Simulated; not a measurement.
The relaxed structure here is a generated cell of Bi2Te3: the first start was made by a random draw of sites in a space group, and the end was not matched to a known phase here, so it may be hypothetical. Known forms of Bi2Te3 include space group No. 166.

One stationary structure of Bi2Te3. Space group P6/mmm (No. 191). All values below come from PBE (plane waves to 420 eV, PAW, scalar-relativistic).

Space group P6/mmm (No. 191); a = 5.7401 Å, b = 5.7401 Å, c = 6.3860 Å, α = 90.00°, β = 90.00°, γ = 120.00°

```csv
atom,site,symmetry,x,y,z
Bi,2c,-6m2,0.3333,0.6667,0.0000
Te,1a,6/mmm,0.0000,0.0000,0.0000
Te,2d,-6m2,0.3333,0.6667,0.5000
```

* **Volume per atom**: 36.44 Å³
* **Band gap**: no gap (metallic)
* **Density of states at the Fermi level**: about 0.89 states/eV/atom (0.05 eV Fermi–Dirac broadening, 10×10×8 k-mesh)
* **Shortest distances**: Bi–Te 3.19 Å; Bi–Bi 3.31 Å; Te–Te 3.31 Å
* **k-mesh**: 10×10×8

Band energies at high-symmetry points (eV from the Fermi level; labels of this space group; no spin-orbit coupling), from −5 eV up to 4.0 eV:

| point | energies |
|---|---|
| Γ | -3.72 -3.72 -3.35 -3.35 -2.80 -1.98 -1.98 -0.80 0.08 0.08 3.19 |
| M | -4.37 -3.75 -3.05 -2.62 -1.53 -1.32 -0.33 0.09 0.69 1.16 2.46 2.51 3.41 3.44 |
| K | -4.04 -4.04 -3.98 -2.94 -2.94 -1.94 -1.52 -0.91 -0.91 1.47 2.44 2.44 3.71 3.71 3.77 |
| A | -3.27 -3.27 -3.10 -3.10 -2.88 -2.88 -2.45 -2.15 -0.21 -0.21 -0.16 0.12 1.23 |
| L | -4.79 -3.52 -2.87 -1.76 -1.24 -1.03 -0.99 -0.81 -0.76 0.00 0.39 1.07 1.12 1.81 2.12 |
| H | -3.97 -2.79 -2.79 -2.41 -1.27 -1.27 -1.26 -1.26 -1.13 -0.41 -0.41 1.73 2.28 2.28 3.27 |

No spin polarisation in the result.

The run could not lose the symmetry of its start: the end is stationary, and may be a saddle point rather than a minimum.

All atoms sit on sites fixed by symmetry, so only the cell could relax.
